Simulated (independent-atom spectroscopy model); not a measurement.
Calculated: angle-resolved photoelectron peak ratio of a uniform film on a substrate, with effective attenuation lengths from TPP-2M inelastic mean free paths (nominal band gaps) corrected for elastic scattering by the single-scattering albedo, Dirac-Hartree-Slater cross sections, magic-angle geometry in the dipole approximation. Angles are from the surface normal. Film V (5.47 g/cm³) on GaAs (5.32 g/cm³), photon energy 5414.7 eV, peaks V 2s (film) and As 2p3/2 (substrate).

Attenuation lengths: 6.31 nm for the film peak in the film, 5.50 nm for the substrate peak in the film and 6.23 nm in the substrate.

Q: The model is R = R∞·[1 − exp(−d/(L_f cos θ))]/exp(−d/(L_s cos θ)), with L_f and L_s the lengths of the film and substrate peaks in the film, and R∞ = 0.9675 the ratio of the two bulk signals. How thick is the film?

| emission angle (°) | film/substrate ratio |
| --- | --- |
| 0 | 0.0622 |
| 10 | 0.0632 |
| 20 | 0.0664 |
| 30 | 0.0723 |
| 40 | 0.0822 |
| 45 | 0.0895 |
| 50 | 0.0990 |
| 55 | 0.112 |

A: d = 0.39 nm. At normal emission 1 − exp(−d/L_f) = 0.0599 and exp(−d/L_s) = 0.931, which gives R ≈ 0.0622.
